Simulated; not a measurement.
LiSn:
```cif
data_Li3Sn3
_chemical_formula_sum 'Li3 Sn3'
_space_group_name_H-M_alt 'P 1'
_space_group_IT_number 1
_cell_length_a 5.16314
_cell_length_b 3.22838
_cell_length_c 7.80501
_cell_angle_alpha 90.000
_cell_angle_beta 105.743
_cell_angle_gamma 90.000
loop_
_space_group_symop_operation_xyz
  'x, y, z'
loop_
_atom_site_label
_atom_site_type_symbol
_atom_site_fract_x
_atom_site_fract_y
_atom_site_fract_z
_atom_site_occupancy
Li1 Li 0.73772 0.50000 0.67185 1
Li2 Li 0.26228 0.50000 0.32815 1
Li3 Li 0.50000 0.50000 0.00000 1
Sn1 Sn 0.75256 0.00000 0.33881 1
Sn2 Sn 0.24744 0.00000 0.66119 1
Sn3 Sn 0.00000 0.00000 0.00000 1
```

Relaxed with PBE.

Task: Which orbitals make up the states near the Fermi level in DFT-PBE with PAW potentials?

Result: Within 0.5 eV of the Fermi level: Sn 5p 77 %, Sn 5s 13 %, outside the projected shells 6 %. Projections are on Löwdin-orthogonalised atomic valence shells; empty p or d shells of many metals are not among them.

Task: Tabulate the density of states.

Result: States/eV per cell of 6 atoms, in 0.25 eV bins, energy from the Fermi level.

| E (eV) | total | Sn 5p | Sn 5s | Li 2s |
|---|---|---|---|---|
| -7.85 | 1.45 | 0.29 | 1.01 | 0.14 |
| -7.60 | 1.56 | 0.31 | 1.11 | 0.13 |
| -7.35 | 1.92 | 0.37 | 1.39 | 0.14 |
| -7.10 | 1.79 | 0.37 | 1.31 | 0.10 |
| -6.85 | 1.62 | 0.35 | 1.18 | 0.07 |
| -6.60 | 1.43 | 0.32 | 1.04 | 0.05 |
| -6.35 | 1.19 | 0.28 | 0.87 | 0.03 |
| -6.10 | 1.03 | 0.25 | 0.75 | 0.02 |
| -5.85 | 0.89 | 0.22 | 0.64 | 0.02 |
| -5.60 | 0.75 | 0.19 | 0.54 | 0.01 |
| -5.35 | 0.64 | 0.16 | 0.47 | 0.01 |
| -5.10 | 0.56 | 0.14 | 0.41 | 0.01 |
| -4.85 | 0.51 | 0.12 | 0.38 | 0.00 |
| -4.60 | 0.33 | 0.08 | 0.25 | 0.00 |
| -4.35 | 0.25 | 0.07 | 0.17 | 0.01 |
| -4.10 | 0.79 | 0.54 | 0.13 | 0.11 |
| -3.85 | 1.27 | 0.98 | 0.11 | 0.16 |
| -3.60 | 1.60 | 1.28 | 0.10 | 0.17 |
| -3.35 | 1.93 | 1.60 | 0.10 | 0.18 |
| -3.10 | 2.32 | 1.98 | 0.11 | 0.18 |
| -2.85 | 2.53 | 2.18 | 0.12 | 0.16 |
| -2.60 | 2.64 | 2.30 | 0.14 | 0.14 |
| -2.35 | 2.50 | 2.18 | 0.13 | 0.12 |
| -2.10 | 2.43 | 2.10 | 0.15 | 0.10 |
| -1.85 | 2.56 | 2.18 | 0.19 | 0.10 |
| -1.60 | 2.48 | 2.09 | 0.20 | 0.09 |
| -1.35 | 2.55 | 2.13 | 0.22 | 0.09 |
| -1.10 | 2.59 | 2.14 | 0.25 | 0.09 |
| -0.85 | 2.49 | 2.04 | 0.26 | 0.08 |
| -0.60 | 1.95 | 1.55 | 0.23 | 0.07 |
| -0.35 | 2.08 | 1.64 | 0.26 | 0.07 |
| -0.10 | 1.73 | 1.34 | 0.23 | 0.06 |
| 0.15 | 1.77 | 1.36 | 0.24 | 0.06 |
| 0.40 | 1.83 | 1.36 | 0.26 | 0.08 |
| 0.65 | 1.88 | 1.39 | 0.26 | 0.09 |
| 0.90 | 2.00 | 1.47 | 0.26 | 0.10 |
| 1.15 | 2.15 | 1.57 | 0.26 | 0.12 |
| 1.40 | 2.17 | 1.58 | 0.25 | 0.13 |
| 1.65 | 2.04 | 1.42 | 0.24 | 0.17 |
| 1.90 | 2.20 | 1.41 | 0.23 | 0.29 |
| 2.15 | 2.47 | 1.28 | 0.19 | 0.57 |
| 2.40 | 2.99 | 1.31 | 0.18 | 0.71 |
| 2.65 | 3.25 | 1.37 | 0.17 | 0.72 |
| 2.90 | 2.94 | 1.26 | 0.13 | 0.58 |
| 3.15 | 2.71 | 1.18 | 0.11 | 0.51 |
| 3.40 | 3.09 | 1.24 | 0.11 | 0.62 |
| 3.65 | 3.10 | 1.23 | 0.10 | 0.55 |
| 3.90 | 3.08 | 1.26 | 0.09 | 0.49 |
| 4.15 | 3.08 | 1.18 | 0.09 | 0.50 |
| 4.40 | 3.09 | 1.05 | 0.09 | 0.49 |
| 4.65 | 2.95 | 0.91 | 0.09 | 0.50 |

Space group P2/m. The workflow started from a Materials Project entry (that database holds measured and hypothetical structures alike); the Crystallography Open Database files this formula in space group No. 10, but the cells were not matched. Whether it is the stable phase at ambient conditions was not checked. Symmetry was held in the PBE relaxation; its stability against distortions is not shown here. Scalar-relativistic: spin–orbit coupling is off unless named, which matters more the heavier the elements.

Potentials: the later of the program's two PAW sets.
